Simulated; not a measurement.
## Stress against strain in Li2Pt

```
CELL_PARAMETERS angstrom
4.18600 0.00000 0.00000
-2.09300 3.62518 0.00000
0.00000 0.00000 2.66100
ATOMIC_POSITIONS crystal
Li 0.33333 0.66667 0.50000
Li 0.66667 0.33333 0.50000
Pt 0.00000 0.00000 0.00000
```

Atom numbers follow the list: Li1, Li2, Pt3.

Conventional cell: a = 4.186 Å, b = 4.186 Å, c = 2.661 Å, α = 90.00°, β = 90.00°, γ = 120.00°. Around Li (atom 1) lie 5 Li at 2.42 to 2.66 Å and 6 Pt at 2.76 Å. Around Pt (atom 3) lie 2 Pt at 2.66 Å and 12 Li at 2.76 Å.

The cell comes from COD entry 1523301, which wasn't checked; take it as a given geometry.

Spin–orbit coupling is left out, though it moves levels of the heavy atoms by tenths of an eV or more.

Level of theory: DFT, LDA, all-electron LAPW, scalar-relativistic.

Settings: a Γ-centred 9×9×12 k mesh, Fermi–Dirac smearing of 0.03 eV, basis error target 1 meV/atom, no spin polarisation.

The strain is applied along the Cartesian axes of the cell as listed (the other components stay zero). Fractional coordinates are held (clamped ions).

σ is the change of stress from the unstrained cell, whose pressure is -4.41 GPa (positive in compression); in σ tension is positive, so slopes are stress–strain coefficients at that pressure. In a metal the k mesh adds noise.

Only quantities that a quadratic follows smoothly over the whole series are listed; rougher ones are left out.

| εzz | σzz (GPa) | σxx (GPa) |
| --- | --- | --- |
| -0.0200 | -4.57 | -0.90 |
| -0.0100 | -2.14 | -0.45 |
| 0.0000 | 0.00 | 0.00 |
| 0.0200 | 4.18 | 0.61 |

Fit the series and read off the stiffness at zero strain.

Least-squares fits y = p0 + p1 x + p2 x² to the rows give σzz (GPa): p1 = 218, p2 = -580; σxx (GPa): p1 = 38, p2 = -330. So C33 = 218 GPa and C13 = 38 GPa, for these axes.

One run, at εzz = 0.0100, is withheld. Predict its row.

The fits give 2.16, 0.33; the run gave 2.21, 0.31.

Time and hardware: 5 timed runs behind this (inputs of 3 atoms) took 36 to 46 s of wall time each (median 42 s), on one thread of Arm Neoverse V1. Launch command: `dft run input.yaml --threads 1 --pin off --max-ram 4096MiB --backend cpu --events-out ev --progress --plain --runs-dir out`. The hosts were shared with other jobs. The program was a development build.
